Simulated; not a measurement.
# BeSe: energy along a strain

BeSe, F-43m, a = 5.070 Å (as given, not relaxed at this level: 5.4 GPa). The program: PBE, PAW, 420 eV, Γ-centred 8×8×8 mesh on 2 atoms, Gaussian smearing 0.05 eV; no spin polarisation. Cell vectors (Å): 0.000 2.535 2.535; 2.535 0.000 2.535; 2.535 2.535 0.000. The cell is strained by x per cent times the pattern (1 1 0 0 0 0) in the order xx yy zz yz xz xy (engineering shears), with fractional coordinates held. y is the free energy over the start, V0 = 16.290 Å³/atom. Points with a strain past 8.5 % were computed too (3) and aren't used here.

| x (%) | y (meV/atom) |
| --- | --- |
| -7.50 | ? |
| -5.00 | 114.63 |
| -2.50 | 41.50 |
| 0.00 | 0.00 |
| 2.50 | -14.44 |
| 5.00 | -5.71 |
| 7.50 | 22.82 |

Problem. Fit y = c1 x + c2 x² + c3 x³ to the other rows, get the stiffness along the pattern, and predict the missing energy.

Solution. Least squares on the rows shown. y = −10.977 x + 2.1797 x² − 0.041493 x³. The clamped-ion stiffness p·C·p = 2 × 21.80 eV × 160.2 / 16.290 Å³ = 429 GPa (second derivative at the start, which stands under stress). At x = -7.50 the fit asked for gives 222.44 meV/atom. The run gave 224.77 meV/atom, so the fit is 2.33 meV/atom too low, 0.97 % of the span of the series, against an rms of 0.12 meV/atom on the fitted rows. The row lies outside the fitted range. With a term in x⁴ added, a fit to the same known rows predicts 224.52 meV/atom, so most of the miss is curvature that the known rows already hold.

Timing: 10 of the runs behind this (PBE single point; inputs of 2 atoms) took 0.85 to 2.2 s of wall time each (median 1.8 s), on one thread (processor not recorded). Launch command: `dft run input.yaml --threads 1 --pin off --max-ram 1228MiB --backend cpu --events-out ev --progress --plain --runs-dir out`. The program was a development build.
